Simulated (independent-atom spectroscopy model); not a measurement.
Model calculation of the refractive index n = 1 − δ + i β from Henke atomic scattering factors, independent atoms; the tables cover 30 eV to 30 keV.

The intended calculation: TbCoGe, density 9.048 g/cm³, photon energy 2293.2 eV.

Q: This was typed. What does the program do?

```yaml
formula: TbCoGe
density: 0.9048   # g/cm3
photon_energy: 2293.2   # eV
```

A: It runs and returns δ = 2.859e-05, β = 8.268e-06. The density was typed ten times too small, and δ and β scale with it. The sound input gives δ = 2.859e-04 and β = 8.268e-05.
